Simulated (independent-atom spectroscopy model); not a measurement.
Data sheet for LiAuF₆ from an independent-atom model

Density 5.535 g/cm³ (from a DFT-relaxed cell); formula mass 318 g/mol; mass fractions Li 2.2 %, Au 62.0 %, F 35.8 %.

**Core-loss edges.** Calculated core-loss signals from Born partial cross sections, each subshell integrated from its own tabulated edge; fine structure, white lines and giant resonances are missing. Listed are K, p, d and f edges from 35 to 3200 eV; where a pair is split by more than 0.35 of the window only the lower edge is given, and overlap of windows is ignored.

Conditions: 80 keV beam, collection semi-angle 20 mrad, window 100 eV.

| edge (eV) | assignment | relative intensity | cross section (b) |
| --- | --- | --- | --- |
| 55 | Li K | 86.3 | 117000 |
| 57 | Au O2,3 | 100.0 | 136000 |
| 84 | Au N6,7 | 31.3 | 42500 |
| 335 | Au N4,5 | 2.6 | 3540 |
| 546 | Au N3 | 0.77 | 1050 |
| 685 | F K | 5.5 | 1240 |
| 2206 | Au M5 | 0.097 | 132 |
| 2743 | Au M3 | 0.020 | 27.2 |

**Electron-excited X-ray lines.** Calculated thin-foil intensities (RBEB ionisation, xraylib yields and rates) for an ideal detector. Only a fixed set of main lines is modelled (Kα, Kβ; from Sc Lℓ, Lη, Lα, Lβ1-4,6,15, Lγ1-3; from Gd Mα and Mβ, which are rough), and Siegbahn partners within 80 eV are merged at their weighted mean. Lines under 0.5 % are left out.

Conditions: 200 keV beam, spectrum up to 40 keV.

```
energy (keV)  assignment  relative intensity
       0.677     F Kα1,2               100.0
       2.121    Au Mα1,2                44.5
       2.203       Au Mβ                23.9
       8.494       Au Lℓ                 1.5
       9.628      Au Lα2                 3.0
       9.713      Au Lα1                26.5
      11.205      Au Lβ4                 1.3
      11.443      Au Lβ1                10.5
      11.583   Au Lβ2,15                 5.5
      11.610      Au Lβ3                 1.6
      13.382      Au Lγ1                 2.1
```

**Photoelectron survey.** Peak areas are calculated for a homogeneous solid (computed cross sections, dipole angular factors, TPP-2M paths, tabulated binding energies of the elements, no chemical shifts). The TPP-2M gap parameter is set to 0, which shortens the paths if the solid is an insulator. At this photon energy non-dipole terms are ignored and TPP-2M is extrapolated. Listed are full shells bound by more than 14 eV, with kinetic energy above 150 eV and area above 1 % of the strongest (a doublet is listed only if both partners pass the cuts on binding and kinetic energy, and then whole if its stronger partner passes 1 %); Auger lines and the 2s levels of N, O and F are left out, and shallow levels are bands in real solids.

Conditions: photon energy 5414.7 eV, 60° between source and analyser.

```csv
binding energy (eV),assignment,relative intensity
57.2,Au 5p3/2,5.0
74.2,Au 5p1/2,2.8
83.9,Au 4f7/2,4.5
87.6,Au 4f5/2,3.7
107.2,Au 5s,2.6
335.1,Au 4d5/2,26.3
353.2,Au 4d3/2,19.6
546.3,Au 4p3/2,27.1
642.7,Au 4p1/2,14.1
685.4,F 1s,29.6
762.1,Au 4s,11.3
2206.0,Au 3d5/2,100.0
2291.0,Au 3d3/2,72.5
2743.0,Au 3p3/2,69.4
3148.0,Au 3p1/2,29.9
3425.0,Au 3s,19.0
```

**Electron mean free paths.** Computed with TPP-2M (inelastic) and free-atom Dirac partial waves (elastic, transport); the effective attenuation length for overlayers is L = λ(1 − 0.738 ω) with albedo ω = λ/(λ + λ_tr). The TPP-2M gap parameter is set to 0, which shortens the paths if the solid is an insulator. Both formulas are extrapolated above 2 keV.

TPP-2M valence count per formula unit: 54; free-electron plasmon energy 27.9 eV.

```csv
energy (eV),inelastic λ (nm),elastic (nm),transport (nm),albedo,attenuation length (nm)
100,0.511,0.374,0.775,0.397,0.361
103,0.514,0.381,0.802,0.391,0.366
500,1.15,1.04,4.19,0.215,0.964
700,1.45,1.29,5.79,0.201,1.24
3000,4.48,3.29,32.2,0.122,4.08
6350,8.33,5.50,92.0,0.083,7.82
8000,10.1,6.44,128,0.073,9.57
10000,12.2,7.50,177,0.065,11.6
```
